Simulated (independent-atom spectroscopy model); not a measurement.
**Sm₃Cu₃Sb₄: electron backscattering and penetration**

Material: Sm₃Cu₃Sb₄, density 8.308 g/cm³ (from a DFT-relaxed cell). Monte Carlo simulation with 6000 electron tracks, free-atom Dirac elastic cross sections and the Joy-Luo stopping power; no straggling, secondaries or channelling.

Beam tilt 70° from the normal.

```tsv
beam (keV)	backscatter coefficient	mean exit energy / beam energy	depth holding 99 % of tracks (nm)	median deposition depth (nm)	radius holding 90 % of exits (nm)
5	0.63	0.81	120	26	68
15	0.65	0.84	660	160	360
20	0.66	0.85	990	260	570
```

Run: 0.87 s of CPU time on 1 thread of Intel(R) Xeon(R) Processor @ 2.60GHz (shared host), peak memory 0.87 GiB.
